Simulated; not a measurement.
A geometry of N2 away from equilibrium: the start of the relaxation of a generated cell, N2 built in the AFLOW prototype A_tP4_136_f. Calculation: PBE (plane waves to 420 eV, PAW, scalar-relativistic). Γ-centred k-mesh 6×6×5 on the run's cell (coarser than for final values), Fermi–Dirac smearing 0.05 eV.

```xyz
4
Lattice="3.9570 0.0000 0.0000 0.0000 3.9570 0.0000 0.0000 0.0000 5.1090" Properties=species:S:1:pos:R:3 pbc="T T T"
N      0.3878     0.3878     0.0000
N      2.3663     1.5907     2.5545
N      1.5907     2.3663     2.5545
N      3.5692     3.5692     0.0000
```

Give the Cartesian forces on all atoms (eV/Å).


```csv
atom,Fx,Fy,Fz
N1,0.45,0.45,0.00
N2,0.45,-0.45,0.00
N3,-0.45,0.45,0.00
N4,-0.45,-0.45,0.00
```

What is the pressure?

+2.0 GPa, compression positive.

No spin polarisation in the result. Without a van der Waals term the distances between weakly bound units are poorly fixed.

The run could not lose the symmetry of its start.
